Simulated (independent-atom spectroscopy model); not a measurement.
Electron backscattering and penetration of LaIn₅Ir

Material: LaIn₅Ir, density 8.844 g/cm³ (from a DFT-relaxed cell). Monte Carlo simulation with 6000 electron tracks, free-atom Dirac elastic cross sections and the Joy-Luo stopping power; no straggling, secondaries or channelling.

Input settings:

```yaml
task: "sem"
elements: ["La", "In", "Ir"]
counts: [1, 5, 1]
density: 8.844   # g/cm^3
beam_energy: [5, 7, 15]   # keV
tilt: 60   # deg
```

Beam tilt 60° from the normal.

```
beam (keV)  backscatter coefficient  mean exit energy / beam energy  depth holding 99 % of tracks (nm)  median deposition depth (nm)  radius holding 90 % of exits (nm)
         5                     0.57                            0.78                                110                            28                                 66
         7                     0.58                            0.79                                190                            47                                110
        15                     0.59                            0.81                                630                           160                                360
```

Run: 0.67 s of CPU time on 1 thread of Intel(R) Xeon(R) Processor @ 2.60GHz (shared host), peak memory 0.87 GiB.
